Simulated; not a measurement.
Sc3InN:
```
CELL_PARAMETERS angstrom
      4.46958     0.00000     0.00000
      0.00000     4.46958     0.00000
      0.00000     0.00000     4.46958
ATOMIC_POSITIONS crystal
  Sc 0.50000 0.50000 0.00000
  Sc 0.00000 0.50000 0.50000
  Sc 0.50000 0.00000 0.50000
  In 0.00000 0.00000 0.00000
  N  0.50000 0.50000 0.50000
```

Relaxed with PBE. Special points in fractions of this cell's reciprocal vectors: Γ (0.000, 0.000, 0.000); X (0.000, 0.500, 0.000); M (0.500, 0.500, 0.000); R (0.500, 0.500, 0.500).

List the band energies nearest the Fermi level at these points for PBE in a plane-wave PAW code.

In eV from the Fermi level; about four levels below and three above (degenerate sets whole), none deeper than 8.9 eV; points with the same levels are listed once.

```tsv
k	below	above
Γ	-0.90 -0.90 -0.55 -0.55 -0.55	1.41 1.41 1.41
X	-3.37 -3.37 -1.06 -1.06 -0.23	0.25 1.20 1.63
M	-3.73 -2.23 -2.23 -1.14	0.91 0.91 1.00 1.00
R	-5.25 -5.25 -5.25 -1.46 -1.46 -1.46	0.62 0.62 0.62
```

Space group Pm-3m (anti-perovskite). The first step of the workflow began from a Materials Project structure, measured or hypothetical; the Crystallography Open Database files this formula in space group No. 221, but the cells were not matched. Its standing as an ambient phase is unchecked. Symmetry was held in the PBE relaxation; its stability against distortions is not shown here. The run is not spin-polarised. With an odd number of electrons in the cell and no spin polarisation, the count alone makes it a metal. Spin–orbit coupling is left out wherever it is not named.

Potentials: the later of the program's two PAW sets.
